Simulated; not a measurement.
NbAg:
```yaml
crystal:
  lattice:
    - [0.00000, 2.69062, 2.69062]
    - [2.69062, 0.00000, 2.69062]
    - [2.69062, 2.69062, 0.00000]
  atoms:
    - { symbol: Ag, position: [0.00000, 0.00000, 0.00000] }
    - { symbol: Nb, position: [0.50000, 0.50000, 0.50000] }
```

Relaxed with PBEsol.

Problem. Decompose the optical modes at the zone centre into irreducible representations, and say which are infrared and Raman allowed.

Solution. Point group m-3m: Γ_opt = T1u. Infrared: T1u. Raman: none.

Problem. Assign frequencies (DFPT, the unnamed program at the PBEsol level (PAW)).

Solution. T1u 175 cm⁻¹.

Space group Fm-3m (rock salt). The start of the workflow was typed in or built on a structure type; neither database checked (COD, Materials Project) lists it. Whether it is the stable phase at ambient conditions was not checked. The cell was relaxed with PBEsol under the symmetry of its start. At this level the phase is mechanically unstable. No spin polarisation was allowed. Its formation energy is positive at this level, so the cell may be metastable or incomplete. As this level gives no gap, phonon frequencies hold no LO–TO term and depend on the k-mesh and smearing (Fermi–Dirac, 0.1 eV here).

Potentials: the earlier of the program's two PAW sets. The files were generated under PBE; for other functionals the program regenerates the frozen cores, and for LDA and PBEsol the local potential too.
